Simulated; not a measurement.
Total density of states per atom from the unnamed program at the PBE level (PAW), in 0.25 eV bins, energy from the Fermi level:

(E (eV), states/eV/atom): (-7.85, 0.00); (-7.60, 0.43); (-7.35, 1.00); (-7.10, 0.73); (-6.85, 1.86); (-6.60, 2.31); (-6.35, 0.53); (-6.10, 0.00); (-5.85, 0.00); (-5.60, 0.00); (-5.35, 0.10); (-5.10, 0.46); (-4.85, 0.25); (-4.60, 0.34); (-4.35, 0.00); (-4.10, 0.80); (-3.85, 0.38); (-3.60, 0.63); (-3.35, 0.94); (-3.10, 1.60); (-2.85, 0.48); (-2.60, 0.38); (-2.35, 0.35); (-2.10, 0.12); (-1.85, 0.08); (-1.60, 0.09); (-1.35, 0.11); (-1.10, 0.13); (-0.85, 0.15); (-0.60, 0.18); (-0.35, 0.22); (-0.10, 0.24); (0.15, 0.24); (0.40, 0.27); (0.65, 0.62); (0.90, 1.29); (1.15, 0.88); (1.40, 0.80); (1.65, 1.02); (1.90, 1.08); (2.15, 1.06); (2.40, 0.87); (2.65, 0.51); (2.90, 0.72); (3.15, 0.72); (3.40, 0.55); (3.65, 0.62); (3.90, 0.56); (4.15, 0.88); (4.40, 0.70)

**Question.** Pick the material that matches.
A) Ti3C2F2, M3X2T2 MXene-type layer
B) Y2CTe2, M2XT2 MXene (fcc sites)-type layer
C) Cr2F2N, M2XT2 MXene (hcp sites)-type layer
D) Y2F2N, M2XT2 MXene (fcc sites)-type layer

**Answer.** A, Ti3C2F2, M3X2T2 MXene-type layer

Space group P-3m1 (M3X2T2 MXene-type). The layer was typed in or built on a layer type; whether it exists free-standing was not checked. Symmetry was held in the PBE relaxation; whether a distortion lowers the energy is not shown. No spin polarisation was allowed. Without spin polarisation and U, an open-shell compound can come out a false metal.

Potentials: the later of the program's two PAW sets.
